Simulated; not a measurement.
Starting cell, ZrIr$_{3}$ (Cu3Au type):

```
ZrIr3
1.0
    7.82139     0.00000     0.00000
    0.00000     3.91070     0.00000
    0.00000     0.00000     3.91070
Zr Ir
2 6
Cartesian
  0.00000   0.00000   0.00000
  3.91070   0.00000   0.00000
  1.95535   1.95535   0.00000
  5.86605   1.95535   0.00000
  0.00000   1.95535   1.95535
  3.91070   1.95535   1.95535
  1.95535   0.00000   1.95535
  5.86605   0.00000   1.95535
```

The atoms are displaced by Q × the pattern below (from a DFPT mode at X = (0.5, 0.0, 0.0), largest move 1; Q in Å), at fixed cell. (q is in reciprocal vectors of the primitive cell; the cell shown is doubled to hold the pattern.)

```tsv
atom	x	y	z
Ir3	1.000	0.000	0.000
Ir4	-1.000	0.000	0.000
Ir7	1.000	0.000	0.000
Ir8	-1.000	0.000	0.000
```

Atoms not listed stay in place.

Calculation: LDA (plane waves to 420 eV, PAW, scalar-relativistic). k mesh 6×12×12 (Γ-centred), Fermi-Dirac smearing 0.05 eV. The energy includes the smearing's −TS. With partly filled bands, energies and forces of such displacements shift with the k mesh and the smearing. Spin-orbit coupling is left out, though Ir is heavy. ZrIr3 is run without spin polarisation. ZrIr3 was relaxed with its symmetry unable to fall. The zero of ΔE is the undisplaced structure. The last digit holds for this mesh only.

| Q (Å) | ΔE (meV/cell) |
|---|---|
| -0.180 | withheld |
| -0.150 | 769.6 |
| -0.120 | 491.3 |
| -0.090 | 275.8 |
| -0.060 | 122.4 |
| -0.030 | 30.6 |
| 0.000 | 0.0 |
| 0.030 | 30.6 |
| 0.060 | 122.4 |
| 0.090 | 275.8 |
| 0.120 | 491.3 |
| 0.150 | 769.6 |
| 0.180 | withheld |

Question: Fit an even polynomial form (powers 2, 4) to the given rows and predict ΔE at Q = 0.180.

Answer: Least squares on the 11 given rows: ΔE = (33960)·Q² + (10720)·Q⁴, in meV/cell with Q in Å; root-mean-square residual 0.04 meV/cell. At 0.180 the fit gives 1111.6 meV/cell; the calculation gives 1111.7 meV/cell, so the extrapolation is off by -0.1 (-0.0 %). The quadratic term alone would give 1100.3 meV/cell.

(A displaced cell: forces are minus the slopes of the energy, force constants its curvatures, and phonons follow from these.)
